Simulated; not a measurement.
The cell whose phonons are given is a generated cell of WC: the first start was made by placing the elements on the sites of a structure type, and the end was not matched to a known phase here, so it may be hypothetical. Known forms of WC include space group No. 187.

Phonons of a relaxed structure of WC by density-functional perturbation theory (low response-accuracy setting, no LO–TO term) at Γ and zone-boundary points with q components 0 or ½ of the primitive reciprocal vectors. Computed with PBEsol (plane waves to 420 eV, PAW, scalar-relativistic). Γ-centred k-mesh 12×12×8, Fermi–Dirac smearing 0.05 eV. The values are rounded to 5 cm⁻¹; in metals and narrow-gap cells they move by 10 % and more with mesh and smearing.

```
CELL_PARAMETERS angstrom
      3.04148     0.00000     0.00000
      0.00000     3.04148     0.00000
      0.00000     0.00000     4.43983
ATOMIC_POSITIONS crystal
  W  0.00000 0.50000 0.77839
  W  0.50000 0.00000 0.22161
  C  0.00000 0.50000 0.27494
  C  0.50000 0.00000 0.72506
```

Space group P4/nmm (No. 129).

```json
[
 {"q": "Γ", "wavenumbers (cm⁻¹; i marks imaginary)": "0 (×3), 65 (×2), 175, 390, 485 (×2), 510, 525 (×2)"},
 {"q": "X (½, 0, 0)", "wavenumbers (cm⁻¹; i marks imaginary)": "60 (×2), 65 (×2), 125 (×2), 440 (×2), 630 (×2), 685 (×2)"},
 {"q": "M (½, ½, 0)", "wavenumbers (cm⁻¹; i marks imaginary)": "35 (×2), 100 (×2), 125 (×2), 495 (×2), 610 (×2), 625 (×2)"},
 {"q": "Z (0, 0, ½)", "wavenumbers (cm⁻¹; i marks imaginary)": "65 (×2), 70 (×2), 95, 165, 465 (×2), 530 (×2), 575, 640"}
]
```

**Question.** What do these wavenumbers say about the structure?

**Answer.** No instability shows at these points (nothing beyond 15i cm⁻¹, the threshold used here). Other wavevectors were not sampled, so this does not prove stability.

No spin polarisation in the result.
